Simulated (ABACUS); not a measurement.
Consider a self-consistent single point of MgO (Fm-3m, 2 atoms in the cell; from Materials Project mp-1265).

```xyz
2
Lattice="0.0000 2.0970 2.0970 2.0970 0.0000 2.0970 2.0970 2.0970 0.0000" Properties=species:S:1:pos:R:3 pbc="T T T"
Mg     0.0000     0.0000     0.0000
O      2.0970     2.0970     2.0970
```

Level of theory: ABACUS 3.10.1 with PBE, numerical atomic orbitals DZP (confined pseudo-atomic orbitals with Gaussian additions; energy shift 0.003 Ry), PseudoDojo 0.5 standard norm-conserving PBE (tails mended) pseudopotentials.

ABACUS settings:

* **basis**: DZP numerical atomic orbitals, energy shift 0.003 Ry
* **KPT**: Gamma 9 9 9 0 0 0
* **basis_type**: lcao
* **dft_functional**: PBE
* **ecutwfc**: 100 Ry
* **smearing_method**: fixed
* **potentials**: PseudoDojo 0.5 standard norm-conserving PBE (tails mended)
* **symmetry**: 1
* **symmetry_prec**: 1e-05
* **ks_solver**: genelpa
* **scf_nmax**: 100
* **scf_thr**: 1.0e-07
* **mixing_type**: broyden

Results:

```
Quantity                                                 Result
------------------------------------------------  -------------
Number of valence electrons                                  16
Number of bands                                              18
Number of k-points after the program's reduction             35
Size of the basis                                            27
Number of SCF iterations                                      8
Free energy E − TS                                -2069.2060 eV
Pressure                                               9.26 GPa
```

Stress (GPa, positive for compression):
```
9.26  0.00  0.00
0.00  9.26  0.00
0.00  0.00  9.26
```

The atom-centred basis is finite, which shifts total energies and pressures against plane waves. The structure comes from a collection of computed structures, made at another level of theory; the collection holds predicted forms beside known ones.

The atomic orbitals were generated for these runs; they are not ABACUS's published sets and were checked against plane waves on a few crystals only.

“Tails mended”: in these copies of the files the far tail of each local potential was reset to the Coulomb form.
